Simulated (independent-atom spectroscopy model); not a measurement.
## X-ray reflectivity of Au / MgO

Simulated: specular X-ray reflectivity by Parratt recursion with Névot-Croce roughness and Henke factors; no beam divergence or background; θ is the grazing angle of incidence, not 2θ. Photon energy 8047.8 eV; layers from the top.

```tsv
layer	density (g/cm³)	thickness (nm)	roughness of its top (nm)
Au	17.89	2.65	0.2
MgO	3.58	substrate	0.52
```

```
θ (°)  log₁₀ R
  0.1    -0.02
 0.15    -0.03
  0.2    -0.05
 0.25    -0.07
  0.3    -0.25
 0.35    -0.40
  0.4    -0.51
 0.45    -0.62
  0.5    -0.73
 0.55    -0.83
  0.6    -0.93
 0.65    -1.03
  0.7    -1.13
 0.75    -1.24
  0.8    -1.34
 0.85    -1.44
  0.9    -1.55
 0.95    -1.66
    1    -1.77
 1.05    -1.89
  1.1    -2.01
 1.15    -2.13
  1.2    -2.26
 1.25    -2.39
  1.3    -2.53
 1.35    -2.67
  1.4    -2.82
 1.45    -2.98
  1.5    -3.14
 1.55    -3.29
  1.6    -3.44
 1.65    -3.56
  1.7    -3.66
 1.75    -3.72
  1.8    -3.75
 1.85    -3.75
  1.9    -3.74
 1.95    -3.73
    2    -3.72
 2.05    -3.72
  2.1    -3.72
 2.15    -3.72
  2.2    -3.74
 2.25    -3.76
  2.3    -3.78
 2.35    -3.81
  2.4    -3.85
 2.45    -3.89
  2.5    -3.93
 2.55    -3.98
```

The reflectivity stays below one half from 0.35° on. Away from its ends the grid shows 1 minimum deeper than 0.02 in log₁₀ R, and log₁₀ R is -4.0 at 2.55°.
